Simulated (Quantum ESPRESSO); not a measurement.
## Band energies of SnF₄ monolayer

```
CELL_PARAMETERS angstrom
      4.11907     0.00000     0.00000
      0.00000     4.11907     0.00000
      0.00000     0.00000    16.80000
ATOMIC_POSITIONS crystal
  F  0.00000 0.00000 0.11175
  F  0.50000 0.00000 0.00000
  F  0.00000 0.50000 0.00000
  F  0.00000 0.00000 0.88825
  Sn 0.00000 0.00000 0.00000
```

PBE (pw.x of Quantum ESPRESSO, ONCV potentials, scalar-relativistic); path MΓXM; energies in eV from the valence-band maximum.

```csv
k (1/Å),point,band 17,band 18,band 19,band 20,band 21,band 22,band 23,band 24
0.00,M,-0.70,-0.59,-0.59,0.00,0.00,7.82,9.09,9.09
0.18,,-0.84,-0.53,-0.51,-0.01,-0.01,7.25,9.34,9.58
0.36,,-1.09,-0.43,-0.42,-0.04,-0.04,6.33,9.99,10.19
0.54,,-1.43,-0.35,-0.34,-0.09,-0.08,5.48,10.41,10.47
0.72,,-1.44,-0.29,-0.28,-0.13,-0.13,4.79,9.96,10.16
0.90,,-1.37,-0.24,-0.24,-0.17,-0.17,4.35,9.64,9.87
1.08,Γ,-1.35,-0.23,-0.23,-0.18,-0.18,4.19,9.53,9.75
1.27,,-1.37,-0.26,-0.23,-0.18,-0.15,4.37,9.65,9.88
1.46,,-1.41,-0.34,-0.23,-0.17,-0.09,4.88,10.02,10.09
1.65,,-1.19,-0.44,-0.23,-0.17,-0.03,5.62,9.59,10.62
1.84,X,-1.00,-0.51,-0.23,-0.17,-0.01,6.06,9.10,11.27
1.99,,-0.99,-0.51,-0.25,-0.15,-0.01,6.15,9.10,11.31
2.15,,-0.95,-0.53,-0.31,-0.10,-0.01,6.40,9.12,11.34
2.30,,-0.89,-0.55,-0.40,-0.05,0.00,6.84,9.11,10.49
2.45,,-0.79,-0.57,-0.50,-0.01,0.00,7.41,9.10,9.61
2.60,M,-0.70,-0.59,-0.59,0.00,0.00,7.82,9.09,9.09
```

The PBE gap is indirect, 4.19 eV, from M to Γ; the smallest direct gap is 4.37 eV. The valence-band maximum lies 10.66 eV below the vacuum level.

Spin-orbit splittings are left out.

Geometry relaxed with PBEsol.

This is a model layer cut from the bulk structure; whether it is stable on its own was not checked.
